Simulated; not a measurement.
Here is the system:

GaN:
```cif
data_Ga3N3
_chemical_formula_sum 'Ga3 N3'
_space_group_name_H-M_alt 'P 1'
_space_group_IT_number 1
_cell_length_a 3.12461
_cell_length_b 3.12461
_cell_length_c 7.37131
_cell_angle_alpha 90.000
_cell_angle_beta 90.000
_cell_angle_gamma 120.000
loop_
_space_group_symop_operation_xyz
  'x, y, z'
loop_
_atom_site_label
_atom_site_type_symbol
_atom_site_fract_x
_atom_site_fract_y
_atom_site_fract_z
_atom_site_occupancy
Ga1 Ga 0.50000 0.00000 0.50000 1
Ga2 Ga 0.00000 0.50000 0.16667 1
Ga3 Ga 0.50000 0.50000 0.83333 1
N1 N 0.50000 0.00000 0.00000 1
N2 N 0.00000 0.50000 0.66667 1
N3 N 0.50000 0.50000 0.33333 1
```

This is the r²SCAN-relaxed structure.

Q: All from r²SCAN (plane waves, PAW), unless another level is named. Predict the Bader charges.

A: Ga +1.63, N -1.63 e.

Space group P6_222. The start of the workflow was typed in or built on a structure type; neither database checked (COD, Materials Project) lists it. It is not the phase usual at ambient conditions (space group No. 186, 216). The cell was relaxed with r²SCAN under the symmetry of its start; its stability against distortions is not shown here.

Potentials: the later of the program's two PAW sets.
